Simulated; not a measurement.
With the unnamed program at the PBEsol level (PAW), GaN in the rock salt structure (Fm-3m) relaxes to a = 4.220 Å. Ga has 6 nearest neighbours from 2.11 Å (octahedral); N has 6 nearest neighbours from 2.11 Å (octahedral). Against the elements it lies at -154 meV/atom, with no fitted shifts.

It is gapped at this level: 0.54 eV (indirect). The valence maximum lies on the K–Γ line, 53 % of the way from K and the conduction minimum at X (3 equivalent valleys). The screened hybrid HSE06 puts the gap at 1.88 eV. Gap from PBEsol with spin–orbit coupling: 0.54 eV. The electron mass is 0.18, 0.18, 0.47 mₑ (principal values). The hole mass is 0.28, 1.1, 4.3 mₑ (principal values).

An equation-of-state fit gives a bulk modulus of 232 GPa. The relaxed-ion elastic constants in GPa are C11 = 359, C12 = 169, C44 = 216. The elastic constants imply a Debye temperature near 716 K. Perturbation theory gives ε∞ = 8.22. Letting the ions move raises it to ε0 = 55.4. Born charges are Ga +3.58, N -3.58 e. The phonon dispersion is stable (no imaginary branch). Without the LO–TO term the highest mode at Γ lies at 247 cm⁻¹.

This is a known high-pressure phase of the composition, computed here at zero pressure and temperature. Symmetry was held in the PBEsol relaxation. The references are the lowest solids computed at this level, not always the standard phases (solids in place of the gases). Scalar-relativistic: spin–orbit coupling is off unless named, which matters more the heavier the elements.

Potentials: the later of the program's two PAW sets.
